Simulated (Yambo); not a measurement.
Absorption of OH2 (space group I4_1/amd, No. 141) with and without the electron-hole interaction (Yambo, LDA bands; 8×8×8 mesh, 8 valence and 2 conduction bands, static screening with 43 bands and a 3 Ry block, scissor 3.32 eV, Tamm-Dancoff; field along x). Axes are Cartesian, with cell vectors (Å) (-2.32, 2.32, 3.38), (2.32, -2.32, 3.38), (2.32, 2.32, -3.38).

| E (eV) | Im ε, BSE | Im ε, independent quasiparticles |
|---|---|---|
| 7.05 | 0.13 | 0.02 |
| 7.15 | 0.16 | 0.02 |
| 7.25 | 0.20 | 0.02 |
| 7.35 | 0.26 | 0.02 |
| 7.45 | 0.34 | 0.02 |
| 7.55 | 0.48 | 0.02 |
| 7.65 | 0.73 | 0.02 |
| 7.75 | 1.20 | 0.03 |
| 7.85 | 2.21 | 0.03 |
| 7.95 | 4.05 | 0.03 |
| 8.05 | 4.45 | 0.03 |
| 8.15 | 2.63 | 0.04 |
| 8.25 | 1.49 | 0.04 |
| 8.35 | 1.04 | 0.05 |
| 8.45 | 0.96 | 0.06 |
| 8.55 | 1.03 | 0.07 |
| 8.65 | 0.86 | 0.08 |
| 8.75 | 0.76 | 0.11 |
| 8.85 | 0.91 | 0.15 |
| 8.95 | 1.21 | 0.20 |
| 9.05 | 1.16 | 0.25 |
| 9.15 | 0.84 | 0.38 |
| 9.25 | 0.71 | 0.57 |
| 9.35 | 0.77 | 0.63 |
| 9.45 | 0.83 | 0.53 |
| 9.55 | 0.81 | 0.51 |
| 9.65 | 0.93 | 0.61 |
| 9.75 | 1.06 | 0.70 |
| 9.85 | 1.00 | 0.75 |
| 9.95 | 0.83 | 0.89 |
| 10.05 | 0.69 | 0.86 |
| 10.15 | 0.73 | 0.70 |
| 10.25 | 0.86 | 0.65 |
| 10.35 | 0.93 | 0.71 |
| 10.45 | 0.92 | 0.92 |
| 10.55 | 1.03 | 1.08 |
| 10.65 | 0.99 | 0.99 |
| 10.75 | 0.88 | 0.92 |
| 10.85 | 0.81 | 0.93 |
| 10.95 | 0.77 | 0.89 |
| 11.05 | 0.81 | 0.90 |
| 11.15 | 1.02 | 1.00 |
| 11.25 | 1.03 | 1.07 |
| 11.35 | 0.87 | 1.22 |
| 11.45 | 0.74 | 1.31 |
| 11.55 | 0.78 | 1.12 |
| 11.65 | 0.79 | 1.02 |
| 11.75 | 0.87 | 1.20 |
| 11.85 | 0.81 | 1.48 |
| 11.95 | 0.73 | 1.57 |
| 12.05 | 0.63 | 1.52 |
| 12.15 | 0.59 | 1.42 |
| 12.25 | 0.60 | 1.38 |
| 12.35 | 0.56 | 1.45 |
| 12.45 | 0.58 | 1.57 |
| 12.55 | 0.52 | 1.56 |
| 12.65 | 0.50 | 1.51 |
| 12.75 | 0.41 | 1.53 |

The scissor comes from a G0W0 run whose convergence isn't established. Broadening 0.15 eV. The band window holds all transitions up to 12.8 eV. Fine structure above the onset can come from the mesh.

Geometry of the Materials Project entry, not relaxed at this level; primitive cell a = b = c = 4.712 Å, α = β = 120.87°, γ = 88.49°.

The distance between layers or molecules is the database entry's, not relaxed here. Functionals without dispersion can leave it too large, which widens gaps and weakens the response across layers: the numbers belong to this cell.
